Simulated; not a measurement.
The relaxed structure here is a generated cell of AlAs: the first start was made by placing the elements on the sites of a structure type, and the end is very nearly the rock-salt (B1) arrangement, with six almost equal Al–As distances around each atom. The small departure from rock salt, which lowers the space group to P2₁3, may be left over from the relaxation. The cell may be hypothetical. Known forms of AlAs include space group No. 216.

One stationary structure of AlAs. Space group P2₁3 (No. 198). Calculation: PBE (plane waves to 420 eV, PAW, scalar-relativistic).

```cif
data_Al4As4
_chemical_formula_sum 'Al4 As4'
_space_group_name_H-M_alt 'P213'
_space_group_IT_number 198
_space_group_name_Hall 'P 2ac 2ab 3'
_cell_length_a 5.30064
_cell_length_b 5.30064
_cell_length_c 5.30064
_cell_angle_alpha 90.000
_cell_angle_beta 90.000
_cell_angle_gamma 90.000
loop_
_atom_site_label
_atom_site_type_symbol
_atom_site_symmetry_multiplicity
_atom_site_Wyckoff_symbol
_atom_site_fract_x
_atom_site_fract_y
_atom_site_fract_z
_atom_site_occupancy
Al1 Al 4 a 0.24446 0.24446 0.24446 1
As1 As 4 a 0.75494 0.75494 0.75494 1
```

| Item | Result |
|---|---|
| Volume per atom | 18.62 Å³ |
| Band gap | zero (metallic) |
| Density of states at the Fermi level | about 0.49 states/eV/atom (0.05 eV Fermi–Dirac broadening, 9×9×9 k-mesh) |
| Shortest distances | Al–As 2.65 Å |
| k-mesh | 9×9×9 |

Band energies at high-symmetry points (eV from the Fermi level; labels of this space group; no spin-orbit coupling), from −5 eV up to 2.2 eV:

```
point                                                                           energies
-----  ---------------------------------------------------------------------------------
Γ              -2.54 -2.54 -2.54 -2.53 -2.53 -2.53 -2.00 -2.00 -2.00 0.24 0.24 0.24 1.78
X      -4.73 -4.73 -4.56 -4.56 -4.55 -4.55 -3.26 -3.26 -1.48 -1.48 -1.48 -1.48 1.01 1.01
M                                        -3.46 -3.46 -3.42 -3.42 -0.50 -0.50 -0.46 -0.46
R                                        -0.25 -0.25 -0.25 -0.25 -0.25 -0.25 -0.25 -0.25
X1     -4.73 -4.73 -4.56 -4.56 -4.55 -4.55 -3.26 -3.26 -1.48 -1.48 -1.48 -1.48 1.01 1.01
```

The run was not spin-polarised.

The run could not lose the symmetry of its start: the end is stationary, and may be a saddle point rather than a minimum.
